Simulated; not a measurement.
GaN (P6_3mc), relaxed and computed with several functionals (plane waves, PAW).

| functional | a (Å) | c (Å) | V (Å³/atom) | gap (eV) | B₀ by P(V) fit (GPa) |
|---|---|---|---|---|---|
| LDA | 3.151 | 10.283 | 11.05 | 2.04 | 202 |
| PBE | 3.217 | 10.495 | 11.76 | 1.62 | 172 |
| HSE06 | 3.183 | 10.370 | 11.37 | 3.10 | 198 |

Not the usual ambient phase: GaN, P6_3mc (Ga on 2a, Ga on 2b, N on 2a, N on 2b). All cells were relaxed under the symmetry of their starts (and spin orders); stability against distortions was not tested throughout. Spin–orbit coupling is left out wherever it is not named.

Potentials: the later of the program's two PAW sets.

The program is a plane-wave DFT code.
